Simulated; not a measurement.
## Structure search for In2GaN

Theory: DFT PBE, scalar-relativistic, plane waves, PAW. All cells share a 420 eV cutoff and Γ-centred k meshes spaced at most about 0.3 Å⁻¹ (about 0.25 or finer for metals, 2π included). No spin polarisation.

Formation energies are uncorrected and refer to the elements' standard structures at the same level (N₂ as a molecule).

These are static total energies at zero pressure. The comparison covers the computed candidates alone.

Invented guesses were relaxed alike, and ends that match in structure were merged. ΔE counts from the first row. Coordination counts Ga or In atoms around N (for each partner element, those within 1.25 times its shortest distance or 1.15 times the sum of covalent radii, where it is the nearest in units of that sum or under 1.3; the shortest distance is added where it is long for a bond). The ends were matched against large subsets of the Crystallography Open Database and the Materials Project, so a missing match doesn't prove that a structure is unreported.

| # | reached from | type and space group | atoms | Å³/atom | coordination | ΔE (meV/atom) | gap on mesh (eV) | in databases |
| --- | --- | --- | --- | --- | --- | --- | --- | --- |
| 1 | NbInSe2 type (P-6m2) | P-6m2 (No. 187) | 4 | 18.9 | N 6 | 0 | 0.00 | no match |
| 2 | Li2NiN type (P6/mmm) | P6/mmm (No. 191) | 4 | 24.1 | N 2 | 171 | 0.00 | no match |
| 3 | Zn2CuNi type (P4/mmm) | P4/mmm (No. 123) | 4 | 18.3 | N 8 from 2.6 Å | 228 | 0.00 | no match |
| 4 | AgSbTe2 type (P4/mmm) | P4/mmm (No. 123) | 4 | 18.9 | N 6 from 2.7 Å | 353 | 0.00 | no match |
| 5 | random cell | R-3m (No. 166) | 4 | 30.5 | N 2 | 451 | 0.00 | no match |

The lowest: Space group P-6m2 (No. 187), hexagonal, a = 3.391 Å, c = 7.579 Å. In has 3 N at 2.43 Å, 1 In at 2.89 Å and 3 Ga at 3.05 Å; Ga has 6 In at 3.05 Å, 6 Ga at 3.39 Å and 2 N at 3.79 Å; N is surrounded by 6 In at 2.43 Å, 6 N at 3.39 Å and 2 Ga at 3.79 Å. Its energy over the elements is +0.37 eV/atom. It can't be a ground state, since the elements alone are lower. An observed structure of this formula, if there is one, may be missing.

Space group P-6m2 (No. 187). a = 3.391 Å, b = 3.391 Å, c = 7.579 Å, α = 90.00°, β = 90.00°, γ = 120.00°
```
atom  site  symmetry       x       y       z
  In    2g       3m.  0.0000  0.0000  0.8093
  Ga    1f      -6m2  0.6667  0.3333  0.5000
   N    1e      -6m2  0.6667  0.3333  0.0000
```

The second: Space group P6/mmm (No. 191), hexagonal, a = 5.645 Å, c = 3.493 Å. Around In lie 3 In at 3.26 Å, 3 N at 3.26 Å, 2 In at 3.49 Å and 6 Ga at 3.70 Å; around Ga lie 2 N at 1.75 Å, 2 Ga at 3.49 Å and 12 In at 3.70 Å; N is surrounded by 2 Ga at 1.75 Å and 6 In at 3.26 Å. Counting Ga or In atoms around N, the first has N 6 and the second has N 2. Cells relaxed within their symmetry can be saddle points. Some candidate types were left out of the draw beforehand, so a known form may be missing.
